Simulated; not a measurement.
A starting guess for MoIr:

```
CELL_PARAMETERS angstrom
      2.73145     0.00000     0.00000
      0.00000     2.73145     0.00000
      0.00000     0.00000     3.78559
ATOMIC_POSITIONS crystal
  Ir 0.00000 0.00000 0.00000
  Mo 0.50000 0.50000 0.50000
```

Q: What pressure does PBE (plane waves, PAW) find here?

A: 21.4 GPa.

Q: Cell and atoms are relaxed under the start's symmetry. What changes?

A: The volume grows by 6.1 % and the energy changes by -60 meV/atom; space group P4/mmm. Structure at the end of this first relaxation, on a coarse k-mesh:
```
CELL_PARAMETERS angstrom
      2.76430     0.00000     0.00000
      0.00000     2.76430     0.00000
      0.00000     0.00000     3.92135
ATOMIC_POSITIONS crystal
  Ir 0.00000 0.00000 0.00000
  Mo 0.50000 0.50000 0.50000
```

The start of the workflow was typed in or built on a structure type; neither database checked (COD, Materials Project) lists it. COD files the formula under space group No. 51. Whether it is the stable phase at ambient conditions was not checked. Symmetry was held in the PBE relaxation; its stability against distortions is not shown here. No spin polarisation was allowed. Scalar-relativistic: spin–orbit coupling is off unless named, which matters more the heavier the elements.

Potentials: the later of the program's two PAW sets.
